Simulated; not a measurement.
RaPt3 (BiF3-type structure)

Level of theory: DFT, LDA, scalar-relativistic, no spin polarisation; plane waves to 600 eV with PAW datasets, Γ-centred 8×8×8 mesh, 0.05 eV Gaussian smearing; PAW files: the program's generated set soft_2.

```xyz
4
Lattice="0.0000 3.6421 3.6421 3.6421 0.0000 3.6421 3.6421 3.6421 0.0000" Properties=species:S:1:pos:R:3 pbc="T T T"
Ra    0.0000    0.0000    0.0000
Pt    3.6421    3.6421    3.6421
Pt    1.8211    1.8211    1.8211
Pt    5.4632    5.4632    5.4632
```

The structure was built from a prototype; whether the compound forms in it isn't claimed.

At this volume the pressure is -15.5 GPa, so the search was stopped short, and this level's equilibrium lies at a smaller volume.

Path: Γ–X–U | K–Γ–L–W–X, with Γ = (0.000, 0.000, 0.000), X = (0.500, 0.000, 0.500), U = (0.625, 0.250, 0.625), K = (0.375, 0.375, 0.750), L = (0.500, 0.500, 0.500), W = (0.500, 0.250, 0.750) in reciprocal vectors of the calculation's cell.

Question: Is it a metal or an insulator, and if it has a gap, where are the band edges on this path?

Answer: A metal: bands cross the Fermi level.

Levels between -6 and 6 eV from the Fermi level at the path's named points:
| point | below E_F (eV) | above E_F (eV) |
| --- | --- | --- |
| Γ | -5.86 -3.39 -3.39 -2.40 -2.40 -2.40 -1.72 -1.72 -1.72 -1.32 -1.32 -1.32 -0.83 -0.83 -0.74 -0.74 | 1.45 3.18 3.18 3.18 4.59 5.14 5.14 5.14 |
| X | -4.00 -3.96 -2.74 -2.74 -2.51 -2.43 -2.05 -1.77 -1.77 -1.77 -1.40 -1.07 -0.78 -0.78 -0.78 -0.24 -0.13 | 1.03 2.89 2.89 |
| U and K | -3.88 -3.61 -2.76 -2.66 -2.54 -2.41 -2.33 -2.01 -1.66 -1.58 -1.48 -1.21 -1.00 -0.74 -0.74 -0.19 | 0.32 0.40 2.77 2.88 5.87 |
| L | -3.34 -3.24 -2.73 -2.73 -2.63 -2.29 -2.29 -2.03 -2.03 -1.95 -1.92 -1.92 -0.93 -0.93 -0.43 -0.43 | 0.17 2.48 2.48 2.78 4.81 |
| W | -3.84 -3.27 -3.27 -2.67 -2.60 -2.36 -2.36 -1.81 -1.70 -1.70 -1.53 -1.29 -0.86 -0.86 -0.47 | 0.37 0.61 0.61 0.67 4.67 4.67 |

It took of the order of 2 core-minutes on a shared host.

No spin–orbit coupling, a notable omission for heavy elements.
